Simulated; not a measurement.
**Zr₃O, first-principles data**

Zr$_{3}$O:
```xyz
8
Lattice="2.8296 1.6337 5.2101 -2.8296 1.6337 5.2101 0.0000 -3.2673 5.2101" Properties=species:S:1:pos:R:3 pbc="T T T"
Zr    -0.8996     1.6337     9.1176
Zr     0.8996    -1.6337     6.5126
Zr    -0.9650    -1.5959     9.1176
Zr     0.9650     1.5959     6.5126
Zr     1.8646    -0.0378     9.1176
Zr    -1.8646     0.0378     6.5126
O      0.0000     0.0000     0.0000
O      0.0000     0.0000     7.8151
```

Space group R-3c (No. 167); conventional cell a = b = 5.6592 Å, c = 15.6302 Å, α = β = 90.00°, γ = 120.00°.

Method: PBE in a plane-wave PAW code. The cell and atoms are relaxed at this level. Other levels are named where they apply.

Cell and energy:

```json
{
 "volume_per_atom": "18.06 Å³",
 "density": "6.66 g/cm³",
 "Formation energy from the elements (no fitted shifts)": "-1.38 eV/atom"
}
```

Electronic structure:

```json
{
 "electronic_character": "metallic (no gap)",
 "Density of states at the Fermi level": "0.37 states/eV per atom (mean over ±0.08 eV)"
}
```

The workflow started from a Materials Project entry (that database holds measured and hypothetical structures alike); the Crystallography Open Database files this formula in space group No. 167, but the cells were not matched. Its standing as an ambient phase is unchecked. Symmetry was held in the PBE relaxation; whether a distortion lowers the energy is not shown. No spin polarisation was allowed. The references are the lowest solids computed at this level, not always the standard phases (solids in place of the gases). Spin–orbit coupling is left out wherever it is not named.

Potentials: the earlier of the program's two PAW sets.
